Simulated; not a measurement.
Values for one crystal, relaxed and computed with r²SCAN (plane waves, PAW); other levels are named.

| Item | Value |
|---|---|
| Volume per atom | 19.73 Å³ |
| Electronic character | metallic (no gap) |
| Density of states at the Fermi level | 1.1 states/eV per atom (mean over ±0.08 eV) |
| Gap with spin–orbit coupling | none (metallic) |
| Debye temperature from the elastic constants | 329 K |
| Hill bulk and shear moduli | 154 and 93.8 GPa |
| Bulk modulus (Birch–Murnaghan fit) | 153 GPa |

### Question
Pick the material that matches.
(A) NiTe2, CdI2 type
(B) TaTe, CsCl type
(C) TePt, R-3m (Te on 6c, Pt on 6c)
(D) ZrSnTe, P4/nmm (Zr on 2c, Sn on 2a, Te on 2c)

### Answer
B, TaTe, CsCl type

Space group Pm-3m (CsCl type). The start of the workflow was typed in or built on a structure type; neither database checked (COD, Materials Project) lists it. Its standing as an ambient phase is unchecked. Symmetry was held in the r²SCAN relaxation; its stability against distortions is not shown here. The run is not spin-polarised. Its formation energy is positive at this level, so it is unstable against separation into the elements. With an odd number of electrons in the cell and no spin polarisation, the count alone makes it a metal. As this level gives no gap, shear constants depend on the k-mesh and smearing (Fermi–Dirac, 0.1 eV here). On the denser mesh and wider smearing of the elastic run this cell carries a stress of 0.3 GPa. Spin–orbit coupling is left out wherever it is not named.

Potentials: the earlier of the program's two PAW sets. The files were generated under PBE; for other functionals the program regenerates the frozen cores, and for LDA and PBEsol the local potential too.
